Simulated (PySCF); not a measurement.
# What different calculations give for C4H3FS (SMILES Fc1ccsc1)

**Molecular properties.** Dipole moment: 1.04 D (PBE/def2-TZVP, PySCF) [1]. Dipole moment: 1.14 D (PBE0/def2-TZVP, PySCF) [1]. Highest occupied level: -5.84 eV (PBE/def2-TZVP, PySCF) [1]. Highest occupied level: -6.95 eV (PBE0/def2-TZVP, PySCF) [1]. Mean static polarisability: 60.8 bohr³ (PBE/def2-TZVP, PySCF) [1]. Mean static polarisability: 59.6 bohr³ (PBE0/def2-TZVP, PySCF) [1]. Orbital gap: 4.33 eV (PBE/def2-TZVP, PySCF) [1]. Orbital gap: 6.27 eV (PBE0/def2-TZVP, PySCF) [1].

[1] gas phase, geometry B3LYP-D3(BJ)/def2-SVP.

Each value carries the errors of the level beside it; levels differ from row to row.
